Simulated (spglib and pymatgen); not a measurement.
Film: NbP, I4₁md (No. 109), a = b = 3.3498 Å, c = 11.4802 Å, α = β = γ = 90.00°.

Substrate: Pt, Fm-3m (No. 225), a = b = c = 3.9432 Å, α = β = γ = 90.00°; face (110).

How well do low-index faces of NbP match Pt (110)? Give a small common cell within about 3 % in length and 1 % in angle.

Several could match; the one computed here: lattice matching after Zur and McGill, cells up to 250 Å², about 3 % in length and 1 % in angle, strain as put on the film; geometry alone, chemistry at the interface ignored.

```json
[
 {"film face": "(001)", "film meshes": "10", "substrate meshes": "10", "area (Å²)": "109.9", "side 1 (Å)": "9.25", "side 2 (Å)": "12.15", "angle (°)": "78.0", "strain 1 (%)": "-2.4", "strain 2 (%)": "+0.6"},
 {"film face": "(100)", "film meshes": "5", "substrate meshes": "17", "area (Å²)": "186.9", "side 1 (Å)": "11.50", "side 2 (Å)": "16.26", "angle (°)": "90.0", "strain 1 (%)": "+0.1", "strain 2 (%)": "-2.9"},
 {"film face": "(110)", "film meshes": "5", "substrate meshes": "12", "area (Å²)": "131.9", "side 1 (Å)": "11.15", "side 2 (Å)": "13.08", "angle (°)": "64.8", "strain 1 (%)": "-2.9", "strain 2 (%)": "-0.6"},
 {"film face": "(101)", "film meshes": "8", "substrate meshes": "15", "area (Å²)": "164.9", "side 1 (Å)": "6.83", "side 2 (Å)": "24.15", "angle (°)": "90.0", "strain 1 (%)": "+1.9", "strain 2 (%)": "+1.0"}
]
```

Pt: Structure: Materials Project mp-126, relaxed with DFT.

Structure: Materials Project mp-9339, relaxed with DFT. By spglib and pymatgen, symprec 0.01 Å.
